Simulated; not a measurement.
**Be3N and its competing phases**

Level of theory: DFT PBE, scalar-relativistic, plane waves, PAW. Settings: cutoff 420 eV, Γ-centred meshes spaced at most about 0.3 Å⁻¹, and about 0.25 Å⁻¹ or finer for metals (2π included), Gaussian smearing. No spin polarisation.

Energies over the elements count from the elements' standard structures at the same level (N₂ as a molecule), with no fitted energy shifts.

Temperature and zero-point effects are left out. In Be3N Pmmm an odd number of electrons in the primitive cell allows no gap without spin; a larger cell or a magnetic state could open one.

The competitors are the elements and 1 reference phase of this chemical system (from databases or known types: Be3N2), relaxed at the same level; other known phases may be missing.

The candidate was reached from: 6-connected net, bridging atoms on its edges.

```
CELL_PARAMETERS angstrom
3.23826 0.00000 0.00000
0.00000 5.35557 0.00000
0.00000 0.00000 6.76072
ATOMIC_POSITIONS crystal
Be 0.50000 0.00000 0.32712
Be 0.00000 0.00000 0.00000
Be 0.00000 0.00000 0.50000
Be 0.00000 0.68825 0.23653
Be 0.00000 0.31175 0.23653
Be 0.50000 0.00000 0.67288
Be 0.00000 0.68825 0.76347
Be 0.00000 0.31175 0.76347
Be 0.50000 0.50000 0.00000
N 0.00000 0.00000 0.23573
N 0.00000 0.00000 0.76427
N 0.00000 0.50000 0.00000
```

The lowest competing mixture at this composition:

| phase | space group | source | share of atoms | ΔE_f (eV/atom) |
| --- | --- | --- | --- | --- |
| Be | - | element | 0.3750 | 0.000 |
| Be3N2 | Ia-3 (No. 206) | Materials Project | 0.6250 | -1.053 |

Q: What are the hull's energy here, the candidate's formation energy and its margin?

A: The hull lies at -0.658 eV/atom, the weighted sum of the last column. The candidate has 0.169 eV/atom, which is 0.83 eV/atom above it. The candidate matches no cell in the subsets of the Crystallography Open Database and the Materials Project at hand. The margin is far too high for a likely synthesis.
